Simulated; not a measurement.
TaAg:
```
CELL_PARAMETERS angstrom
      4.70894     0.00000     0.00000
      0.00000     2.75069     0.00000
      0.00000     0.00000     5.22005
ATOMIC_POSITIONS crystal
  Ag 0.25000 0.00000 0.85260
  Ag 0.75000 0.00000 0.14740
  Ta 0.25000 0.50000 0.34856
  Ta 0.75000 0.50000 0.65144
```

Relaxed with PBEsol. Special points in fractions of this cell's reciprocal vectors: Γ (0.000, 0.000, 0.000); X (0.500, 0.000, 0.000); S (0.500, 0.500, 0.000); Y (0.000, 0.500, 0.000); Z (0.000, 0.000, 0.500); U (0.500, 0.000, 0.500); R (0.500, 0.500, 0.500); T (0.000, 0.500, 0.500).

Q: List the band energies nearest the Fermi level at these points for PBEsol (plane waves, PAW).

A: In eV from the Fermi level; about four levels below and three above (degenerate sets whole), none deeper than 8.9 eV; points with the same levels are listed once.

```csv
k,below,above
Γ,-1.83 -1.50 -1.23 -0.02,1.90 3.06 3.18
X,-1.87 -1.87 -1.03 -1.03,0.08 0.08 3.04 3.04
S,-0.99 -0.99 -0.22 -0.22,3.58 3.58 4.15 4.15
Y,-2.88 -2.17 -1.15 -1.12,0.06 0.19 0.95
Z,-2.09 -1.86 -1.49 -1.10,1.27 3.12 3.40
U,-1.58 -1.58 -0.14 -0.14,2.87 2.87 3.44 3.44
R,-0.26 -0.26 -0.17 -0.17,0.81 0.81 2.48 2.48
T,-1.21 -1.12 -1.02 -0.46,0.26 1.79 2.08
```

Space group Pmma. The start of the workflow was typed in or built on a structure type; neither database checked (COD, Materials Project) lists it. Its standing as an ambient phase is unchecked. The PBEsol relaxation kept the symmetry of its start; phonons show weakly imaginary modes. No spin polarisation was allowed. Its formation energy is positive at this level, so the cell may be metastable or incomplete. Spin–orbit coupling is left out wherever it is not named.

Potentials: the earlier of the program's two PAW sets. The files were generated under PBE; for other functionals the program regenerates the frozen cores, and for LDA and PBEsol the local potential too.
